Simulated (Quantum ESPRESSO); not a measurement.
```
CELL_PARAMETERS angstrom
      5.08318     0.00000     0.00000
     -2.54159     4.40216     0.00000
      0.00000     0.00000     9.74956
ATOMIC_POSITIONS crystal
  Li 0.33333 0.66667 0.25000
  Li 0.66667 0.33333 0.75000
  Ca 0.00000 0.00000 0.00000
  Ca 0.00000 0.00000 0.50000
  Al 0.66667 0.33333 0.25000
  Al 0.33333 0.66667 0.75000
  F  0.37582 0.03132 0.14313
  F  0.62418 0.96868 0.85687
  F  0.96868 0.34451 0.14313
  F  0.03132 0.65549 0.85687
  F  0.65549 0.62418 0.14313
  F  0.34451 0.37582 0.85687
  F  0.96868 0.62418 0.35687
  F  0.03132 0.37582 0.64313
  F  0.65549 0.03132 0.35687
  F  0.34451 0.96868 0.64313
  F  0.37582 0.34451 0.35687
  F  0.62418 0.65549 0.64313
```
The geometry is a computed Materials Project entry, not a measured one. It is LiCaAlF6 in P-31c; whether this form has been observed was not checked. Stability against distortions was not tested.

A lattice sum over point charges, one formal value an element (Li +1, Ca +2, Al +3, F -1), with no Sternheimer factor, costs far less than a self-consistent run. Taken along the main axis of each site's self-consistent tensor, it gives:

```csv
site,"V along that axis, point charges (a.u.)"
"Ca (atoms 3, 4)",0.001
"F (atoms 7, 8, 9, 10, 11, 12, …)",0.123
```

Task: How do the values of a PBE PAW density (pw.x of a modified build of Quantum ESPRESSO, JTH datasets) with the all-electron reconstruction of Petrilli and co-workers compare?

Result: 
| site | Vzz, PAW (a.u.) | PAW over point charges |
|---|---|---|
| Ca | -0.102 | – |
| F | 0.679 | 5.5 |
  Cores are frozen. Against all-electron runs on small test molecules, this scheme's |Vzz| missed by −6 to +4 % (−29 % in KF) on F. Ca had no test against all-electron runs.
